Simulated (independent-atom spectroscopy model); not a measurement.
**Cs₂NaAlF₆: microprobe k-ratios**

Material: Cs₂NaAlF₆, density 4.13 g/cm³ (from a DFT-relaxed cell). k-ratios are calculated against notional pure-element standards by Monte Carlo with 8000 tracks; absorption is included, secondary fluorescence is not, and H to Be give no line. Absorption of lines under 1 keV comes from tables that are poor there, so their k-ratios are uncertain by tens of per cent; lines near an edge of the matrix are ill-defined too.

Beam 25 keV at normal incidence, take-off angle 40°.

```csv
line,mass share (%),k-ratio,k / mass fraction,escaping fraction,mean depth (nm)
Cs Lα,61.8,0.577,0.93,0.86,940
Na Kα,5.4,0.00959,0.18,0.10,1100
Al Kα,6.3,0.0202,0.32,0.22,1000
F Kα,26.5,0.0555,0.21,0.09,1100
```

Run: 7.7 s of CPU time on 1 thread of Intel(R) Xeon(R) Processor @ 2.60GHz (shared host), peak memory 0.87 GiB. The time includes the standards where they had not yet been cached.
